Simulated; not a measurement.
**Structures of SnOs: which is lowest?**

Plane-wave DFT with scalar-relativistic PAW potentials, cutoff 420 eV, Γ-centred meshes chosen by cell and gap, Gaussian smearing with energies taken to zero width. Every cell was relaxed (cell and atoms) in a run of its own, within the symmetry of its start. Functional: PBE.

Relaxed structures (starts from databases or built by putting these elements on another compound's sites):
A. P-6m2, 2 atoms in the computed cell, a = 3.168 Å, c = 4.130 Å; sites (symmetry × multiplicity) Sn -6m2 × 1, Os -6m2 × 1; start: built
B. Pm-3m, 2 atoms in the computed cell, a = 3.254 Å; sites (symmetry × multiplicity) Sn m-3m × 1, Os m-3m × 1; start: built

Task: Rank them by energy. Could pressure change the order?

Result:
| structure | group | E − E(lowest) (meV/atom) | V (Å³/atom) | gap on mesh (eV) |
| --- | --- | --- | --- | --- |
| B | Pm-3m | 0.0 | 17.22 | 0.00 |
| A | P-6m2 | 102 | 17.95 | 0.00 |

B is lowest, 102 meV/atom under A. The lowest is also the densest of these, so pressure wouldn't bring one of the others in at first order. Other structures may lie lower than all of these, and vibrations aren't counted.

Spin-orbit coupling is left out, which matters for the bands of heavy elements.

Run times: of two timed runs behind this (PBE cell relaxation; inputs of 2 atoms), the shorter took 33 s of wall time and the longer 35 s, on one thread of Arm Neoverse V1 (where recorded). Launch command of the longer: `dft run input.yaml --threads 1 --pin off --max-ram 2560MiB --backend cpu --events-out ev --progress --plain --runs-dir out`. Some hosts were shared, and the program was a development build.
